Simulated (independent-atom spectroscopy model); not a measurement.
Model calculation of the angle-resolved photoelectron peak ratio of a uniform film on a substrate, with effective attenuation lengths from TPP-2M inelastic mean free paths (nominal band gaps) corrected for elastic scattering by the single-scattering albedo, Dirac-Hartree-Slater cross sections, magic-angle geometry in the dipole approximation. Angles are from the surface normal. Film HfO₂ (8.97 g/cm³) on SrTiO₃ (5.12 g/cm³), photon energy 5414.7 eV, peaks Hf 3d5/2 (film) and Ti 1s (substrate).

Attenuation lengths: 4.31 nm for the film peak in the film, 0.799 nm for the substrate peak in the film and 0.856 nm in the substrate.

Task: The model is R = R∞·[1 − exp(−d/(L_f cos θ))]/exp(−d/(L_s cos θ)), with L_f and L_s the lengths of the film and substrate peaks in the film, and R∞ = 5.238 the ratio of the two bulk signals. How thick is the film?

```
emission angle (°)  film/substrate ratio
                 0                  45.1
                10                  47.8
                20                  57.3
                30                  79.7
                40                   137
                45                   200
```

Result: d = 2.4 nm. At normal emission 1 − exp(−d/L_f) = 0.427 and exp(−d/L_s) = 0.0496, which gives R ≈ 45.1.
